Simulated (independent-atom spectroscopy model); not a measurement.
# X-ray reflectivity of VO₂ / ZnSe / Ni / AlAs / MgO

Simulated: specular X-ray reflectivity by Parratt recursion with Névot-Croce roughness and Henke factors; no beam divergence or background; θ is the grazing angle of incidence, not 2θ. Photon energy 6930.3 eV; layers from the top.

| layer | density (g/cm³) | thickness (nm) | roughness of its top (nm) |
| --- | --- | --- | --- |
| VO₂ | 4.3 | 13 | 0.3 |
| ZnSe | 5.2 | 2.38 | 0.69 |
| Ni | 8.67 | 14.4 | 0.76 |
| AlAs | 3.66 | 39.5 | 0.27 |
| MgO | 3.58 | substrate | 0.94 |

| θ (°) | log₁₀ R |
| --- | --- |
| 0.07 | -0.01 |
| 0.09 | -0.02 |
| 0.11 | -0.02 |
| 0.13 | -0.03 |
| 0.15 | -0.03 |
| 0.17 | -0.04 |
| 0.19 | -0.04 |
| 0.21 | -0.05 |
| 0.23 | -0.06 |
| 0.25 | -0.07 |
| 0.27 | -0.08 |
| 0.29 | -0.10 |
| 0.31 | -0.12 |
| 0.33 | -0.15 |
| 0.35 | -0.20 |
| 0.37 | -0.30 |
| 0.39 | -0.49 |
| 0.41 | -0.73 |
| 0.43 | -0.54 |
| 0.45 | -0.35 |
| 0.47 | -0.32 |
| 0.49 | -0.40 |
| 0.51 | -0.60 |
| 0.53 | -1.04 |
| 0.55 | -2.13 |
| 0.57 | -2.43 |
| 0.59 | -1.93 |
| 0.61 | -2.01 |
| 0.63 | -2.42 |
| 0.65 | -2.43 |
| 0.67 | -1.88 |
| 0.69 | -1.61 |
| 0.71 | -1.52 |
| 0.73 | -1.54 |
| 0.75 | -1.66 |
| 0.77 | -1.95 |
| 0.79 | -2.52 |
| 0.81 | -3.63 |
| 0.83 | -3.04 |
| 0.85 | -2.58 |
| 0.87 | -2.42 |
| 0.89 | -2.47 |
| 0.91 | -2.78 |
| 0.93 | -3.43 |
| 0.95 | -3.42 |
| 0.97 | -2.80 |
| 0.99 | -2.47 |
| 1.01 | -2.32 |
| 1.03 | -2.31 |
| 1.05 | -2.43 |
| 1.07 | -2.66 |
| 1.09 | -3.06 |
| 1.11 | -3.95 |
| 1.13 | -4.12 |
| 1.15 | -3.27 |
| 1.17 | -3.01 |
| 1.19 | -2.98 |
| 1.21 | -3.09 |
| 1.23 | -3.38 |
| 1.25 | -4.06 |

The reflectivity stays below one half from 0.39° on. Away from its ends the grid shows 6 minima deeper than 0.02 in log₁₀ R, and log₁₀ R is -4.1 at 1.25°. Above the critical angle this step would barely resolve the fastest fringes.
